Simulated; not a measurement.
GaAs:
```
GaAs
1.0
    6.92750     0.00000     0.00000
    0.00000     6.92750     0.00000
    0.00000     0.00000     6.92750
Ga As
8 8
Direct
  0.34205   0.34205   0.34205
  0.65795   0.65795   0.65795
  0.15795   0.65795   0.84205
  0.84205   0.34205   0.15795
  0.84205   0.15795   0.65795
  0.15795   0.84205   0.34205
  0.65795   0.84205   0.15795
  0.34205   0.15795   0.84205
  0.13997   0.13997   0.13997
  0.86003   0.86003   0.86003
  0.36003   0.86003   0.63997
  0.63997   0.13997   0.36003
  0.63997   0.36003   0.86003
  0.36003   0.63997   0.13997
  0.86003   0.63997   0.36003
  0.13997   0.36003   0.63997
```

Relaxed with PBEsol. Special points in fractions of this cell's reciprocal vectors: Γ (0.000, 0.000, 0.000); X (0.000, 0.500, 0.000); M (0.500, 0.500, 0.000); R (0.500, 0.500, 0.500); X1 (0.500, 0.000, 0.000).

**Question.** List the band energies nearest the Fermi level at these points for PBEsol in a plane-wave PAW code.

**Answer.** In eV from the Fermi level; about four levels below and three above (degenerate sets whole), none deeper than 8.9 eV; points with the same levels are listed once.

```tsv
k	below	above
Γ	-0.50 -0.01 -0.01 -0.01	1.65 2.09 2.09 2.09
X	-1.36 -1.36 -0.80 -0.80	0.11 0.11 1.41 1.41
M	-1.34 -1.34 -1.34 -1.34	0.79 0.79 0.79 0.79
R	-2.45 -2.45 -2.45 -2.45	1.86 1.86 1.86 1.86
```

Space group Pa-3. The workflow started from a Materials Project entry (that database holds measured and hypothetical structures alike); the Crystallography Open Database copy checked does not list it. It is not the phase usual at ambient conditions (space group No. 216). Symmetry was held in the PBEsol relaxation; whether a distortion lowers the energy is not shown. The Fermi level of a semimetal is unsure by some 0.05 eV on such meshes. Scalar-relativistic: spin–orbit coupling is off unless named, which matters more the heavier the elements.

Potentials: the earlier of the program's two PAW sets. The files were generated under PBE; for other functionals the program regenerates the frozen cores, and for LDA and PBEsol the local potential too.
